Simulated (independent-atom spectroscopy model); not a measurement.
X-ray fluorescence of CuRh₂S₄

Material: CuRh₂S₄, density 5.461 g/cm³ (from a cell in the Crystallography Open Database). Simulated primary fluorescence of a thick homogeneous sample (Sherman equation, xraylib cascade cross sections); no secondary enhancement or detector response. Only a fixed set of main lines is modelled (Kα, Kβ; from Sc Lℓ, Lη, Lα, Lβ1-4,6,15, Lγ1-3; from Gd Mα and Mβ, which are rough), and Siegbahn partners within 80 eV are merged at their weighted mean. Lines under 1 keV or 0.3 % are left out.

Input settings:

```yaml
task: "xrf"
elements: ["Cu", "Rh", "S"]
counts: [1, 2, 4]
density: 5.461   # g/cm^3
photon_energy: 59.54   # keV
incidence_angle: 45   # deg
take_off_angle: 45   # deg
```

Conditions: 59.54 keV photons, incidence 45°, take-off 45° from the surface.

```
energy (keV)  assignment  relative intensity  depth (μm)
       8.041    Cu Kα1,2                 1.1         9.3
      20.074      Rh Kα2                51.9          69
      20.216      Rh Kα1               100.0          70
      22.715    Rh Kβ1,3                34.7          90
      23.172      Rh Kβ2                 6.0          94
```

The depth is the 1/e sampling depth of each line in this geometry.

No peak is listed for S: its lines are not excited, lie outside the range or fall under the cut.
